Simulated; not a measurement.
Single point with PBE, no spin polarisation. Cutoff 420 eV, PAW datasets, 4×4×6 Γ-centred k mesh, gaussian filling (width 0.0175 eV). The cell carries a charge of +1 e on a uniform background.

Computed maps in the lattice plane spanned by a (left to right, 6.91 Å, 21 points from zero) and b (bottom to top, 6.91 Å, 21 points from zero), 90° apart, at height 0.483 along c. The fields are smooth PAW ones with compensation charges, not the true ones near nuclei.

Valence density. Digits on a logarithmic scale: 0 up to 0.03 e/Å³, each further digit a factor of 1.6, 9 from 1.3 e/Å³ up:
```
122222333345566665322
223333322345689986432
234565432245799997532
356787643235799998532
468999864235799997533
469999974334689986433
569999974323566664323
568999864222344443234
567787653222223323334
555655432211222334445
554443322211223455655
543332332222235678776
543234444322246899986
532346666532347999996
433468998643347999996
433579999753246899986
323589999753234678765
223579999754223456543
223468998654322333332
122356666554333322222
112234444444444443221
```

Q: The cell is AsSe3. Which atoms lie within 0.2 Å of this plane, and where (fractions of a and b)?

A: Se at (0.19, 0.69), Se at (0.69, 0.81), Se at (0.81, 0.31), Se at (0.31, 0.19). The whole cell:
```
As Se
1.0
     6.91303    0.00000    0.00000
     0.00000    6.91303    0.00000
     0.00000    0.00000    4.03335
As Se
2 6
Direct
  0.00000 0.00000 0.00000
  0.50000 0.50000 0.00000
  0.19189 0.69189 0.48317
  0.69189 0.80811 0.51683
  0.80811 0.30811 0.48317
  0.30811 0.19189 0.51683
  0.00000 0.50000 0.17332
  0.50000 0.00000 0.82668
```

Origin: a known structure type with other elements, at an estimated volume, so it need not be a known compound. Caveats: many states at the Fermi level without spin polarisation, so a magnetic state may lie lower; atoms or cell far from equilibrium; charged cell with a uniform background.

Cost: the run behind this (8 atoms in its input) needed 65 s of wall time on one thread of AMD EPYC 9R45 (Zen 5), with a peak memory of 0.89 GiB. The command was `dft run input.yaml --threads 1 --pin off --max-ram 2560MiB --backend cpu --events-out ev --progress --plain --runs-dir out`. The host was shared, so the time is rough. The program was a development build.
